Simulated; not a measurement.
WO3 (P6/mmm), relaxed with LDA (plane waves, PAW): a = b = 7.347 Å, c = 3.777 Å, α = β = 90.00°, γ = 120.00°.

```
Item                             Result
-------------------------------  ------
gap (eV)                           0.59
ΔH_f (eV/atom)                    -2.22
B₀ by P(V) fit (GPa)                192
K_Hill (GPa)                        194
G_Hill (GPa)                        120
ε∞                                 7.69
electron conductivity mass (mₑ)    0.24
Θ_D (K)                             578
```

**Question.** The same phase is relaxed and computed with PBEsol in the same code. What are the cell and these values now?

**Answer.** a = b = 7.389 Å, c = 3.800 Å, α = β = 90.00°, γ = 120.00°.

* **gap (eV)**: 0.61
* **ΔH_f (eV/atom)**: -2.13
* **B₀ by P(V) fit (GPa)**: 184
* **K_Hill (GPa)**: 186
* **G_Hill (GPa)**: 117
* **ε∞**: 7.72
* **electron conductivity mass (mₑ)**: 0.24
* **Θ_D (K)**: 572

Standing as an ambient phase not checked: WO3, P6/mmm (W on 3f, O on 6l, O on 3g). Unstable at this level: WO3, P6/mmm (W on 3f, O on 6l, O on 3g) with LDA. All cells were relaxed under the symmetry of their starts (and spin orders); stability against distortions was not tested throughout. Rows with no word on spin ran without spin polarisation. Scalar-relativistic: spin–orbit coupling is off unless named, which matters more the heavier the elements.

Potentials: the later of the program's two PAW sets.

The program is a plane-wave DFT code.

Formation energies count from the lowest solids of the elements computed at the same level, not from gases.
